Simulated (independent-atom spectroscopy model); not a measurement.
X-ray reflectivity of AlAs / Si

Calculated: specular X-ray reflectivity by Parratt recursion with Névot-Croce roughness and Henke factors; no beam divergence or background; θ is the grazing angle of incidence, not 2θ. Photon energy 17479.3 eV; layers from the top.

```tsv
layer	density (g/cm³)	thickness (nm)	roughness of its top (nm)
AlAs	3.3	8.76	0.14
Si	2.33	substrate	0.29
```

| θ (°) | log₁₀ R |
| --- | --- |
| 0.1 | -0.08 |
| 0.15 | -1.14 |
| 0.2 | -1.89 |
| 0.25 | -2.65 |
| 0.3 | -2.88 |
| 0.35 | -2.94 |
| 0.4 | -3.21 |
| 0.45 | -3.65 |
| 0.5 | -3.92 |
| 0.55 | -3.86 |
| 0.6 | -3.92 |
| 0.65 | -4.19 |
| 0.7 | -4.53 |
| 0.75 | -4.56 |
| 0.8 | -4.49 |
| 0.85 | -4.60 |
| 0.9 | -4.89 |
| 0.95 | -5.08 |
| 1 | -5.01 |
| 1.05 | -5.00 |
| 1.1 | -5.16 |
| 1.15 | -5.41 |
| 1.2 | -5.47 |
| 1.25 | -5.40 |
| 1.3 | -5.44 |
| 1.35 | -5.63 |
| 1.4 | -5.81 |
| 1.45 | -5.79 |
| 1.5 | -5.75 |
| 1.55 | -5.85 |
| 1.6 | -6.03 |
| 1.65 | -6.12 |
| 1.7 | -6.09 |
| 1.75 | -6.10 |
| 1.8 | -6.22 |
| 1.85 | -6.36 |
| 1.9 | -6.40 |
| 1.95 | -6.38 |
| 2 | -6.43 |
| 2.05 | -6.55 |
| 2.1 | -6.65 |
| 2.15 | -6.66 |
| 2.2 | -6.67 |
| 2.25 | -6.75 |
| 2.3 | -6.86 |
| 2.35 | -6.91 |
| 2.4 | -6.93 |
| 2.45 | -6.97 |
| 2.5 | -7.05 |
| 2.55 | -7.13 |
| 2.6 | -7.17 |
| 2.65 | -7.20 |
| 2.7 | -7.25 |
| 2.75 | -7.33 |
| 2.8 | -7.39 |
| 2.85 | -7.43 |
| 2.9 | -7.47 |
| 2.95 | -7.53 |
| 3 | -7.60 |
| 3.05 | -7.65 |

The reflectivity stays below one half from 0.15° on. Away from its ends the grid shows 6 minima deeper than 0.02 in log₁₀ R, and log₁₀ R is -7.7 at 3.05°.
